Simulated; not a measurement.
BeTe (zinc blende, F-43m) at seven volumes, DFT-r²SCAN with PAW potentials, scaled uniformly. One row is withheld.

```csv
V (Å³/atom),P (GPa),gap on the k-mesh (eV)
20.594,6.73,2.17
21.273,4.14,2.25
21.952,?,?
22.631,0.00,2.40
23.310,-1.65,2.47
23.989,-3.08,2.53
24.667,-4.31,2.59
```

Q: Fit the shown pressures and predict the withheld one.

A: P = (3/2)B₀(x^(7/2) − x^(5/2))[1 + (3/4)(B′ − 4)(x − 1)] with x = (V₀/V)^(2/3). Least squares on the six rows gives V₀ = 22.631 Å³/atom, B₀ = 59.3 GPa, B′ = 3.93. At V = 21.952, x = 1.0205 and P = 1.92 GPa. The run itself gave 1.92 GPa.

Q: Do the same for the gap.

A: A parabola in y = ln(V/V₀) gives E_g = 2.40 + (2.3)y + (-1)y² eV; at y = -0.0305 that is 2.33 eV. The run gave 2.33 eV.

The r²SCAN relaxation kept the symmetry of its start; of distortions, only those at the zone centre were tested. Spin–orbit coupling is left out wherever it is not named.

Potentials: the later of the program's two PAW sets.
